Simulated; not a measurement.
Input file for the program:

Input:
```yaml
crystal:
  lattice:
    - [2.9189448437, 0.0, 0.0]
    - [-1.4594724219, 2.5278803869, 0.0]
    - [0.0, 0.0, 35.0]
  periodic: [true, true, false]
  atoms:
    - { symbol: O, position: [0.3333333333, 0.6666666667, 0.437333513] }
    - { symbol: Ti, position: [0.6666666667, 0.3333333333, 0.4639491685] }
    - { symbol: N, position: [0.0, 0.0, 0.5] }
    - { symbol: Ti, position: [0.3333333333, 0.6666666667, 0.5360508315] }
    - { symbol: O, position: [0.6666666667, 0.3333333333, 0.562666487] }
kpoints:
  mp_grid: { grid: [24, 24, 1] }
hamiltonian:
  xc: r2scan
  dispersion: d4
  pseudopotentials: { kind: paw }
scf:
  occupations: { method: gaussian, width: 0.05 }
relax:
  f_tol: 0.005
  max_steps: 150
output:
  eigenvalues: true
  stress: true
  write_potential: true
  volumetric_format: []
```

Output (shortened):

```
WARN output.stress: scf.convergence.dr2_threshold = 2.5e-8 eV (the default of a walk held to its f_tol) is looser than the 5e-10 eV advised for a printed …
Pseudopotential: O, paw, valence charge 6
Pseudopotential: Ti, paw, valence charge 12
Pseudopotential: N, paw, valence charge 5
Functional definition: r2SCAN
Crystal: 5 atoms, lattice volume = 258.256 Å³
Basis set: ecut = 500 eV, 6607 PW (Γ), exchange–correlation on 96×96×1024 points (64 copies of the dense FFT grid, shifted against one another)
Bands: 26, of which v1, the nominal top of the filled ones, is band 21 counted from 1 (20 counted from 0)
Symmetry: 12 space group operations
Space group: P-3m1 (ITA 164), of the structure as read, at distance tolerance 6.4e-5 Å
k-points: 61 of 576
SCF iter   1: F=—  HF=-6538.803411 eV  |F-HF|=—  |Δ(HF+E_count)|=         —  Δρ=1.09e-2  dr2=5.06e-1  dr2_τ=3.60e-1  ethr=1.77e-3  ⟨swp⟩=10.4  Hψ=10900  notcnv=0
preconditioner: auto → LDOS
SCF iter   2: F=—  HF=-6538.908484 eV  |F-HF|=—  |Δ(HF+E_count)|=   1.05e-1  Δρ=4.82e-3  dr2=4.23e-2  dr2_τ=2.00e-2  ethr=1.23e-3  ⟨swp⟩=4.1  Hψ=4080  notcnv=0  defer=68
SCF iter   3: F=—  HF=-6538.908087 eV  |F-HF|=—  |Δ(HF+E_count)|=   3.98e-4  Δρ=1.31e-3  dr2=5.15e-3  dr2_τ=3.54e-4  ethr=1.03e-4  ⟨swp⟩=4.0  Hψ=4132  notcnv=0  defer=68
SCF iter   4: F=—  HF=-6538.907697 eV  |F-HF|=—  |Δ(HF+E_count)|=   3.89e-4  Δρ=3.34e-4  dr2=2.04e-4  dr2_τ=5.57e-5  ethr=1.26e-5  ⟨swp⟩=3.0  Hψ=2984  notcnv=0  defer=68
SCF iter   5: F=—  HF=-6538.907671 eV  |F-HF|=—  |Δ(HF+E_count)|=   2.66e-5  Δρ=7.48e-5  dr2=9.38e-6  dr2_τ=6.59e-7  ethr=4.98e-7  ⟨swp⟩=3.5  Hψ=3652  notcnv=0  defer=68
SCF iter   6: F=—  HF=-6538.907678 eV  |F-HF|=—  |Δ(HF+E_count)|=   6.64e-6  Δρ=2.97e-5  dr2=1.70e-6  dr2_τ=3.71e-7  ethr=1.52e-9  ⟨swp⟩=29.9  Hψ=23296  notcnv=0
SCF iter   7: F=-6538.907678 eV  HF=-6538.907678 eV  |F-HF|=2.78e-8  |Δ(HF+E_count)|=   3.20e-7  Δρ=7.23e-6  dr2=1.51e-7  dr2_τ=6.52e-9  ethr=1.52e-9  ⟨swp⟩=17.6  Hψ=17065  notcnv=0
SCF 1 converged in 7 iterations: F = -6538.907678 eV  dr2 = 1.51e-7
relax step   1: F+E_penalty+E_count = -6538.90767788 eV  Δ(F+E_penalty+E_count) = +0.000e0 eV  max|allowed force component| = 6.165e-1 eV/Å  Δτ_max = 0.0000 Å  (7 SCF iters, dr2 threshold 6.25e-7 eV, accepted)
Crystal: 5 atoms, lattice volume = 258.256 Å³
iter 1 solved again at ethr=4.75e-5 eV; its pass at ethr=3.10e-3 eV (dr2=1.95e-2 eV) is discarded
SCF iter   1: F=—  HF=-6538.942029 eV  |F-HF|=—  |Δ(HF+E_count)|=         —  Δρ=2.10e-3  dr2=2.01e-2  dr2_τ=1.28e-1  ethr=4.75e-5  ⟨swp⟩=3.0  Hψ=6465  notcnv=0  defer=67
preconditioner: auto → LDOS
SCF iter   2: F=—  HF=-6538.927626 eV  |F-HF|=—  |Δ(HF+E_count)|=   1.44e-2  Δρ=9.71e-4  dr2=2.38e-3  dr2_τ=2.73e-4  ethr=4.75e-5  ⟨swp⟩=3.9  Hψ=3893  notcnv=0  defer=67
SCF iter   3: F=—  HF=-6538.927068 eV  |F-HF|=—  |Δ(HF+E_count)|=   5.59e-4  Δρ=1.61e-4  dr2=5.88e-5  dr2_τ=1.53e-5  ethr=5.82e-6  ⟨swp⟩=3.2  Hψ=3028  notcnv=0  defer=67
SCF iter   4: F=-6538.927103 eV  HF=-6538.927103 eV  |F-HF|=1.63e-7  |Δ(HF+E_count)|=   3.57e-5  Δρ=4.55e-5  dr2=3.48e-6  dr2_τ=7.64e-7  ethr=5.79e-8  ⟨swp⟩=29.5  Hψ=24558  notcnv=0
SCF 2 converged in 4 iterations: F = -6538.927103 eV  dr2 = 3.48e-6
relax step   2: F+E_penalty+E_count = -6538.92710339 eV  Δ(F+E_penalty+E_count) = -1.943e-2 eV  max|allowed force component| = 2.405e-1 eV/Å  Δτ_max = 0.0353 Å  (4 SCF iters, dr2 threshold 2.38e-5 eV, accepted)
Crystal: 5 atoms, lattice volume = 258.256 Å³
SCF iter   1: F=—  HF=-6538.927836 eV  |F-HF|=—  |Δ(HF+E_count)|=         —  Δρ=3.60e-4  dr2=6.09e-4  dr2_τ=3.27e-3  ethr=1.02e-5  ⟨swp⟩=2.8  Hψ=4007  notcnv=0  defer=55
preconditioner: auto → LDOS
SCF iter   2: F=—  HF=-6538.928855 eV  |F-HF|=—  |Δ(HF+E_count)|=   1.02e-3  Δρ=2.41e-4  dr2=1.53e-4  dr2_τ=1.07e-5  ethr=1.48e-6  ⟨swp⟩=4.0  Hψ=4630  notcnv=0  defer=61
SCF iter   3: F=-6538.928824 eV  HF=-6538.928824 eV  |F-HF|=1.43e-7  |Δ(HF+E_count)|=   3.11e-5  Δρ=4.09e-5  dr2=3.26e-6  dr2_τ=6.17e-7  ethr=8.82e-9  ⟨swp⟩=25.9  Hψ=23741  notcnv=0
SCF 3 converged in 3 iterations: F = -6538.928824 eV  dr2 = 3.26e-6
relax step   3: F+E_penalty+E_count = -6538.92882388 eV  Δ(F+E_penalty+E_count) = -1.720e-3 eV  max|allowed force component| = 4.503e-2 eV/Å  Δτ_max = 0.0040 Å  (3 SCF iters, dr2 threshold 3.62e-6 eV, accepted)
Crystal: 5 atoms, lattice volume = 258.256 Å³
SCF iter   1: F=—  HF=-6538.928736 eV  |F-HF|=—  |Δ(HF+E_count)|=         —  Δρ=1.27e-4  dr2=3.01e-5  dr2_τ=2.77e-4  ethr=1.18e-6  ⟨swp⟩=2.2  Hψ=3377  notcnv=0
preconditioner: auto → LDOS
SCF iter   2: F=—  HF=-6538.928882 eV  |F-HF|=—  |Δ(HF+E_count)|=   1.46e-4  Δρ=8.52e-5  dr2=1.29e-5  dr2_τ=1.59e-6  ethr=7.35e-8  ⟨swp⟩=3.8  Hψ=4472  notcnv=0
SCF iter   3: F=—  HF=-6538.928878 eV  |F-HF|=—  |Δ(HF+E_count)|=   3.56e-6  Δρ=1.28e-5  dr2=3.05e-7  dr2_τ=2.75e-8  ethr=3.14e-8  ⟨swp⟩=3.0  Hψ=3201  notcnv=0
SCF iter   4: F=-6538.928878 eV  HF=-6538.928878 eV  |F-HF|=2.02e-8  |Δ(HF+E_count)|=   1.90e-7  Δρ=1.60e-6  dr2=3.63e-9  dr2_τ=1.01e-9  ethr=3.09e-10  ⟨swp⟩=22.1  Hψ=19014  notcnv=0
SCF 4 converged in 4 iterations: F = -6538.928878 eV  dr2 = 3.63e-9
relax step   4: F+E_penalty+E_count = -6538.92887836 eV  Δ(F+E_penalty+E_count) = -5.448e-5 eV  max|allowed force component| = 3.295e-3 eV/Å  Δτ_max = 0.0015 Å  (4 SCF iters, dr2 threshold 1.27e-7 eV, accepted)
Crystal: 5 atoms, lattice volume = 258.256 Å³
iter 1 solved again at ethr=8.84e-12 eV; its pass at ethr=3.10e-3 eV (dr2=3.63e-9 eV) is discarded
SCF iter   1: F=—  HF=-6538.928878 eV  |F-HF|=—  |Δ(HF+E_count)|=         —  Δρ=1.60e-6  dr2=3.63e-9  dr2_τ=1.01e-9  ethr=8.84e-12  ⟨swp⟩=1.0  Hψ=4637  notcnv=0
preconditioner: auto → LDOS
SCF iter   2: F=-6538.928878 eV  HF=-6538.928878 eV  |F-HF|=2.97e-9  |Δ(HF+E_count)|=   1.83e-8  Δρ=6.76e-7  dr2=8.04e-10  dr2_τ=9.72e-11  ethr=8.84e-12  ⟨swp⟩=15.2  Hψ=15311  notcnv=0
SCF 5 converged in 2 iterations: F = -6538.928878 eV  dr2 = 8.04e-10
relax step   5: F+E_penalty+E_count = -6538.92887836 eV  Δ(F+E_penalty+E_count) = -1.100e-9 eV  max|allowed force component| = 3.184e-3 eV/Å  Δτ_max = 0.0000 Å  (2 SCF iters, accepted)
Crystal: 5 atoms, lattice volume = 258.256 Å³
iter 1 solved again at ethr=1.99e-12 eV; its pass at ethr=3.10e-3 eV (dr2=8.16e-10 eV) is discarded
SCF iter   1: F=—  HF=-6538.928878 eV  |F-HF|=—  |Δ(HF+E_count)|=         —  Δρ=6.77e-7  dr2=8.06e-10  dr2_τ=9.73e-11  ethr=1.99e-12  ⟨swp⟩=2.9  Hψ=12758  notcnv=0
preconditioner: auto → LDOS
SCF iter   2: F=-6538.928878 eV  HF=-6538.928878 eV  |F-HF|=2.41e-9  |Δ(HF+E_count)|=  8.69e-10  Δρ=4.57e-7  dr2=3.72e-10  dr2_τ=5.28e-11  ethr=1.97e-12  ⟨swp⟩=12.8  Hψ=12918  notcnv=0
SCF 6 converged in 2 iterations: F = -6538.928878 eV  dr2 = 3.72e-10
WARN: The output density's exchange-correlation potential varies sharply where the density is thin …
the relaxation is at rest under the 12 symmetry operations that the run kept from its start: a minimum is not shown …
SCF converged after 2 iterations
Stability not checked: this state was not tested for a lower state beside it, because too few of the mixer's solves of this state at the end of the SCF gave a …
Free energy (F): -6538.928878 eV
Harris-Foulkes:  -6538.928878 eV  (|F-HF|=2.41e-9)
Internal energy: -6538.926048 eV  (E = F + TS)
E sigma→0 (E₀):  -6538.927463 eV
Entropy (-TS):   -0.002830 eV (-0.566 meV/atom)
Fermi energy:    -5.873199 eV
--- Per-component energies (eV) ---
  E_band       = -1127.588313
  E_kinetic    = 1037.704268
  E_local      = -144387.573096  (includes V_loc(G=0)·N_el)
  E_nonlocal   = 147.419206
  E_hartree    = 71527.801045
  E_xc         = -397.386363
  E_vxc        = -569.049308  (∫ρ·V_xc dr)
  E_paw        = -2559.472575  (= ΣΔE_a)
  E_vpaw       = -448.936876  (= ΣTr[D̂ρ^β])
  E_aug_tail   = 0.002242  (compensation charges beyond the density's cutoff)
  E_vtau       = 37.242684  (kinetic-family band-sum trace: ∫τ·v_τ [+ j·A + Jᵃ·Aᵃ] dr)
  E_ewald      = 68093.520968
  E_disp       = -0.341382  (pairwise vdW)
  E_core_change = -0.600361  (= ΣΔE_core)
  E_smearing   = -0.002830  (= −TS)
  E_closure    = 0.000000  (closes the sum)
  Σ components = -6538.928878   (vs F -6538.928878, Δ=0.00e0)
  [band-id]    e_kinetic+e_local+e_nonlocal+2·e_hartree+e_vxc+e_vpaw+e_augmentation_tail+e_vtau = -1127.588791   (vs E_band -1127.588313, Δ=-4.78e-4)
--- Forces (eV/Å), atoms counted from 1 ---
  atom   1  O      0.00000000     0.00000000     0.00162024
  atom   2  Ti     0.00000000     0.00000000    -0.00321821
  atom   3  N      0.00000000     0.00000000     0.00000000
  atom   4  Ti     0.00000000     0.00000000     0.00321821
  atom   5  O      0.00000000     0.00000000    -0.00162024
  max |Σ_I F_I| component: 4.63e-17 eV/Å
--- 2D stress c σ (N/m, compression-positive) ---
        7.846577       0.000000       0.000000
        0.000000       7.846577       0.000000
        0.000000       0.000000       0.000000
  P = ½ c Tr σ = 7.8466 N/m
--- Band table (eV; the first three rows and the last of 61) ---
  k-point 0: bands = ["-66.6139", "-66.5723", "-42.0030", "-41.6960", "-41.5432", "-41.5432", "-41.5245", "-41.5245", "-26.7601", "-26.5362", "-22.8705", "-13.4718", "-12.1222", "-12.1222", "-11.5625", "-11.2938", "-11.2938", "-9.1852", "-8.4868", "-8.4868", …
  k-point 1: bands = ["-66.6121", "-66.5709", "-41.9990", "-41.6972", "-41.5530", "-41.5463", "-41.5367", "-41.5261", "-26.7425", "-26.5263", "-22.8708", "-13.4504", "-12.1624", "-12.1056", "-11.5003", "-11.3628", "-11.2850", "-9.1252", "-8.6342", "-8.5550", …
  k-point 2: bands = ["-66.6070", "-66.5668", "-41.9871", "-41.7033", "-41.5812", "-41.5701", "-41.5552", "-41.5311", "-26.6918", "-26.4976", "-22.8699", "-13.3897", "-12.2449", "-12.0577", "-11.5455", "-11.3366", "-11.2599", "-9.0523", "-8.9657", "-8.7329", …
  k-point 60: bands = ["-66.4879", "-66.4879", "-42.0703", "-42.0703", "-42.0075", "-41.8962", "-41.6450", "-41.6450", "-25.9954", "-25.9954", "-22.2099", "-12.7520", "-12.7520", "-12.2848", "-12.2528", "-11.6589", "-10.7519", "-10.7519", "-10.2428", …
--- Relaxed structure (5 steps of the walk, 5 accepted, 0 SCFs on fresh bases) ---
  F+E_penalty+E_count = -6538.92887836 eV   max|allowed force component| = 3.184e-3 eV/Å
  cell:  # Å, volume = 258.2560 Å³
    - [2.9189448437058907, 2.8867515852190237e-11, 0.0]
    - [-1.4594724218779453, 2.527880386880465, 0.0]
    - [0.0, 0.0, 35.0]
  atoms:
    - { symbol: O, position: [0.3333333333333333, 0.6666666666666667, 0.43623160047925374] }
    - { symbol: Ti, position: [0.6666666666666666, 0.33333333333333337, 0.4637546380631173] }
    - { symbol: N, position: [0.0, 0.0, 0.5] }
    - { symbol: Ti, position: [0.3333333333333333, 0.6666666666666667, 0.5362453619368828] }
    - { symbol: O, position: [0.6666666666666666, 0.33333333333333337, 0.5637683995207463] }
```

Cost: roughly 4 core-minutes on shared cores.

This run is a variant of the relaxed cell: strain -2 % along x, -2 % along y, atoms relaxed.

The layer was typed in or built on a layer type; whether it exists free-standing was not checked. The strained cell was held fixed while the atoms relaxed within its symmetry. The run is without spin polarisation: the cell has an odd number of electrons (41), and no magnetic state was tried, so a lower one may exist.

Potentials: the later of the program's two PAW sets.

The program is a plane-wave DFT code.
